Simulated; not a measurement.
HfO₂ (fluorite, Fm-3m) under volume change, LDA in a plane-wave PAW code, scaled uniformly.

| V (Å³/atom) | E − E(relaxed) (meV/atom) | P (GPa) | gap on the k-mesh (eV) |
|---|---|---|---|
| 9.489 | 87.6 | 32.44 | 3.87 |
| 9.802 | … | … | … |
| 10.115 | 8.7 | 9.17 | 3.73 |
| 10.428 | 0.0 | 0.00 | 3.66 |
| 10.741 | 7.8 | -7.84 | 3.60 |
| 11.053 | … | … | … |
| 11.366 | 64.1 | -20.28 | 3.46 |

Task: Complete the blanks.

Result: 
- 9.802, E − E(relaxed) (meV/atom): 36.8
- 9.802, P (GPa): 19.89
- 9.802, gap on the k-mesh (eV): 3.80
- 11.053, E − E(relaxed) (meV/atom): 29.9
- 11.053, P (GPa): -14.55
- 11.053, gap on the k-mesh (eV): 3.53

Task: What does a third-order Birch–Murnaghan fit give for V₀, B₀ and B′?

Result: V₀ = 10.43 Å³/atom, B₀ = 282 GPa, B′ = 4.2.

Task: How does the gap respond to pressure near equilibrium?

Result: dE_g/d ln V ≈ -2.3 eV, so dE_g/dP = −(dE_g/d ln V)/B₀ ≈ 8.1 meV/GPa (for the gap sampled on this mesh).

This is a known high-temperature phase of the composition, computed here at zero pressure and temperature. Symmetry was held in the LDA relaxation. At this level the phase is dynamically unstable (imaginary phonons). No spin polarisation was allowed. Spin–orbit coupling is left out wherever it is not named.

Potentials: the earlier of the program's two PAW sets. The files were generated under PBE; for other functionals the program regenerates the frozen cores, and for LDA and PBEsol the local potential too.
